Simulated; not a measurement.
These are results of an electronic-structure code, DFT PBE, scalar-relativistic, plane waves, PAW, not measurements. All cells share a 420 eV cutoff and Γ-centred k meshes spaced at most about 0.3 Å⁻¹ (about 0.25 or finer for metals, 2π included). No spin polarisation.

These are static total energies at zero pressure.

Two relaxed structures of NaHgI₂:

A.

```
Na Hg I
1.0
     4.04167    0.00000    0.00000
     0.00000    4.04167    0.00000
     0.00000    0.00000   16.06486
Na Hg I
2 2 4
Direct
  0.00000 0.00000 0.87275
  0.00000 0.00000 0.12725
  0.00000 0.00000 0.37892
  0.00000 0.00000 0.62108
  0.50000 0.50000 0.00000
  0.50000 0.50000 0.24887
  0.50000 0.50000 0.50000
  0.50000 0.50000 0.75113
```

B.

```
Na Hg I
1.0
     6.11956    0.00000    0.00000
     0.00000    6.11956    0.00000
     0.00000    0.00000    4.24922
Na Hg I
1 1 2
Direct
  0.50000 0.50000 0.50000
  0.00000 0.00000 0.00000
  0.50000 0.00000 0.00000
  0.00000 0.50000 0.00000
```

**Question.** Which would you expect to be lower, and how large is the difference?

**Answer.** B is lower, by 51 meV/atom. A has space group P4/mmm (No. 123), 32.8 Å³/atom and no gap on its mesh; B has space group P4/mmm (No. 123), 39.8 Å³/atom and no gap. Counting I atoms around Hg and Na (those within 1.25 times the shortest such distance or 1.15 times the sum of covalent radii; the shortest distance is added where it is long for a bond), A has Na 8, Hg 8 from 3.5 Å and B has Na 8 from 3.7 Å, Hg 4. The lower one is the more open, so pressure narrows the difference. Both come from invented guesses.

These runs have no spin–orbit coupling, which can matter for Hg and I. In P4/mmm at 39.8 Å³/atom an odd number of electrons in the primitive cell allows no gap without spin; a larger cell or a magnetic state could open one. Cells relaxed within their symmetry can be saddle points.
